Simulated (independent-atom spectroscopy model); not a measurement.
Simulated: angle-resolved photoelectron peak ratio of a uniform film on a substrate, with effective attenuation lengths from TPP-2M inelastic mean free paths (nominal band gaps) corrected for elastic scattering by the single-scattering albedo, Dirac-Hartree-Slater cross sections, magic-angle geometry in the dipole approximation. Angles are from the surface normal. Film Pt (20.39 g/cm³) on GaAs (5.32 g/cm³), photon energy 1486.7 eV, peaks Pt 4d5/2 (film) and Ga 2p3/2 (substrate).

Attenuation lengths: 1.03 nm for the film peak in the film, 0.502 nm for the substrate peak in the film and 0.826 nm in the substrate.

Task: The model is R = R∞·[1 − exp(−d/(L_f cos θ))]/exp(−d/(L_s cos θ)), with L_f and L_s the lengths of the film and substrate peaks in the film, and R∞ = 1.887 the ratio of the two bulk signals. How thick is the film?

| emission angle (°) | film/substrate ratio |
| --- | --- |
| 0 | 1.09 |
| 10 | 1.12 |
| 20 | 1.20 |
| 30 | 1.37 |
| 40 | 1.68 |
| 45 | 1.93 |
| 50 | 2.29 |
| 55 | 2.84 |

Result: d = 0.35 nm. At normal emission 1 − exp(−d/L_f) = 0.288 and exp(−d/L_s) = 0.498, which gives R ≈ 1.09.
